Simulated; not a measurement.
Sr₂Pd₂O, settings compared

The input file (plane waves):

```yaml
crystal:
  lattice:
    - [0.0, 0.0, 5.63725554]
    - [6.45348528, 0.0, 0.0]
    - [3.22674213, 5.63960596, -2.81862727]
  atoms:
    - { symbol: Pd, position: [0.84922, 0.29914, 0.69844] }
    - { symbol: Pd, position: [0.15078, 0.70086, 0.30156] }
    - { symbol: Pd, position: [0.65078, 0.99758, 0.30156] }
    - { symbol: Pd, position: [0.34922, 0.00242, 0.69844] }
    - { symbol: Sr, position: [0.59013, 0.58214, 0.18026] }
    - { symbol: Sr, position: [0.40987, 0.41786, 0.81974] }
    - { symbol: Sr, position: [0.90987, 0.7624, 0.81974] }
    - { symbol: Sr, position: [0.09013, 0.2376, 0.18026] }
    - { symbol: O, position: [0.25, 0.5, 0.0] }
    - { symbol: O, position: [0.75, 0.5, 0.0] }
  symmetry: { tolerance: 0.0003 }
kpoints:
  mp_grid: { grid: [4, 4, 4], shift: [0, 0, 0] }
magnetization:
  spin_polarized: false
scf:
  occupations: { method: fermi_dirac }
hamiltonian:
  pseudopotentials: { kind: paw }
  xc: r2scan
basis:
  ecutwfc: 500
output:
  forces: true
  stress: true
  eigenvalues: true
  write_density: true
  write_potential: true
  elf: true
  volumetric_format: npy
```

The command:

```bash
dft run input.yaml --threads 1 --pin off --max-ram 2560MiB --backend cpu --events-out ev --progress --plain --runs-dir out
```

Origin of the cell: a known structure type with other elements, at an estimated volume, so it need not be a known compound.

The smearing width isn't typed, so it takes its default of 0.1 eV.

Output of this run (shortened):

```
Warning: crystal.lattice misses the space group found at crystal.symmetry.tolerance 3.0e-4 in a digit that the deck types, which is why this is a warning: making the lattice exact moves one o […]
Pseudopotentials: kind: paw
Pseudopotential: Pd, paw, valence charge 18, recommended cutoff 500 eV (meta_gga), Pd.paw
Pseudopotential: Sr, paw, valence charge 10, recommended cutoff 500 eV (meta_gga), Sr.paw
Pseudopotential: O, paw, valence charge 6, recommended cutoff 500 eV (meta_gga), O.paw
Functional definition: r2SCAN
  exchange = r2scan_x(k0 = k0, k1 = k1, a1 = a1)
  correlation = r2scan_c
Crystal: 10 atoms, lattice volume = 205.169 Å³
Basis set: ecut = 500 eV, 5209 PW (Γ), exchange–correlation on 180×192×216 points (64 copies of the dense FFT grid, shifted against one another)
Bands: 75, of which v1, the nominal top of the filled ones, is band 62 counted from 1 (61 counted from 0)
[… 12 lines left out …]
Initial density: superposition of atomic densities (neutral atoms: chi_scale 0, normalization atom), corrected by the library's trained network
Functional: x = r2scan, c = r2scan; τ floored in thin density (d = 2e-4 eV/Å³)
SCF iter   1: F=—  HF=-43300.182280 eV  Δρ=1.39e-2  dr2=4.33e-1  dr2_τ=4.08e-1  defer=30
SCF iter   2: F=—  HF=-43300.548104 eV  Δρ=6.44e-3  dr2=5.18e-2  dr2_τ=9.53e-3  defer=53
SCF iter   3: F=—  HF=-43300.552277 eV  Δρ=2.95e-3  dr2=1.89e-2  dr2_τ=1.34e-3  defer=53
SCF iter   4: F=—  HF=-43300.550952 eV  Δρ=7.88e-4  dr2=2.49e-3  dr2_τ=1.98e-4  defer=53
SCF iter   5: F=—  HF=-43300.551082 eV  Δρ=4.00e-4  dr2=8.02e-4  dr2_τ=1.96e-5  defer=53
SCF iter   6: F=—  HF=-43300.551102 eV  Δρ=1.69e-4  dr2=1.03e-4  dr2_τ=4.41e-6  defer=53
SCF iter   7: F=—  HF=-43300.551103 eV  Δρ=7.14e-5  dr2=1.52e-5  dr2_τ=7.78e-7  defer=53
SCF iter   8: F=—  HF=-43300.550921 eV  Δρ=1.98e-5  dr2=7.22e-7  dr2_τ=7.55e-8  defer=53
SCF iter   9: F=-43300.550922 eV  HF=-43300.550922 eV  Δρ=6.07e-6  dr2=8.86e-8  dr2_τ=3.02e-9
SCF 1 converged in 9 iterations: F = -43300.550922 eV  dr2 = 8.86e-8
SCF converged after 9 iterations
Free energy (F): -43300.550922 eV
Harris-Foulkes:  -43300.550922 eV  (|F-HF|=6.73e-8)
Internal energy: -43300.467295 eV  (E = F + TS)
E sigma→0 (E₀):  -43300.509108 eV
Entropy (-TS):   -0.083627 eV (-8.363 meV/atom)
Fermi energy:    11.075227 eV
--- Per-component energies (eV) ---
  E_band       = -1401.343978
  E_kinetic    = 3465.638458
  E_local      = -13535.453668  (includes V_loc(G=0)·N_el)
  E_nonlocal   = 1787.704636
  E_hartree    = 5140.882787
  E_xc         = -1453.253622
  E_vxc        = -1869.491803  (∫ρ·V_xc dr)
  E_paw        = -26285.165046  (= ΣΔE_a)
  E_vpaw       = -1653.175457  (= ΣTr[D̂ρ^β])
  E_aug_tail   = 0.002480  (compensation charges beyond the density's cutoff)
  E_vtau       = 121.664573  (kinetic-family band-sum trace: ∫τ·v_τ [+ j·A + Jᵃ·Aᵃ] dr)
  E_ewald      = -12418.366945
  E_core_change = -2.456374  (= ΣΔE_core)
  E_smearing   = -0.083627  (= −TS)
  Σ components = -43300.550922   (vs F -43300.550922, Δ=0.00e0)
--- Forces (eV/Å), atoms counted from 1 ---
  atom   1  Pd    -0.880928    -0.424260    -0.000000
[… 4 lines left out …]
  atom   6  Sr    -4.732031    -4.633653    -0.000000
  atom   7  Sr     4.732031    -4.633652    -0.000000
  atom   8  Sr    -4.732031     4.633652     0.000000
  atom   9  O      0.000000    -0.000000    -0.000000
  atom  10  O      0.000000     0.000000     0.000000
  max |Σ_I F_I| component: 6.07e-18 eV/Å
--- Stress (GPa, compression-positive) ---
       17.470357      -0.000000       0.000000
       -0.000000      18.993919      -0.000000
        0.000000      -0.000000      22.961252
  P = ⅓ Tr σ = 19.8085 GPa (198.085 kbar)
```

The same input was run again with these changes:

1. `scf.algorithm` default → direct_min; `scf.n_extra_bands` default → 4
2. `kpoints.mp_grid.grid` [4, 4, 4] → [2, 2, 2]
3. `kpoints.mp_grid.shift` [0, 0, 0] → [0.5, 0.5, 0.5]
4. `basis.ecutwfc` 500 → "520 ev"; `scf.max_iter` default → 75

```
 run            end  SCF iterations  P (GPa)  max force component (eV/Å)  moment (μB)  ΔE(σ→0) (meV/atom)
base      converged               9    19.81                       4.732            –                   0
   1      converged               8    19.81                       4.732            –                0.00
   2      converged               9    19.73                       4.728            –              -21.46
   3      converged               9    19.81                       4.735            –               -0.41
   4  input refused               0        –                           –            –                   –
```

Energies are compared only where functional, datasets, charge and starting cell are the same.

Not properties of the system: run 2 (too coarse or loose: `kpoints.mp_grid.grid` = [2, 2, 2]).


Run 3: the k mesh keeps only part of the crystal's symmetry.

The base run took 21 s on 1 thread of AMD EPYC 9R45 96-Core Processor (Zen 5) (shared host), peak memory 1.1 GiB, from the program's own first density.
